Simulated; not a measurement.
A starting guess for Ru:

```
CELL_PARAMETERS angstrom
     -1.53000     1.53000     1.53000
      1.53000    -1.53000     1.53000
      1.53000     1.53000    -1.53000
ATOMIC_POSITIONS crystal
  Ru 0.00000 0.00000 0.00000
```

What pressure does DFT-PBE with PAW potentials find here?

-1.9 GPa.

Cell and atoms are relaxed under the start's symmetry. What changes?

The volume shrinks by 0.7 % and the energy changes by -1 meV/atom; space group Im-3m. Structure at the end of this first relaxation, on a 15×15×15 k-mesh:
```
CELL_PARAMETERS angstrom
     -1.52647     1.52647     1.52647
      1.52647    -1.52647     1.52647
      1.52647     1.52647    -1.52647
ATOMIC_POSITIONS crystal
  Ru 0.00000 0.00000 0.00000
```

The start of the workflow was typed in or built on a structure type; neither database checked (COD, Materials Project) lists it. It is not the phase usual at ambient conditions (space group No. 194). Symmetry was held in the PBE relaxation; its stability against distortions is not shown here. No spin polarisation was allowed.

Potentials: the later of the program's two PAW sets.
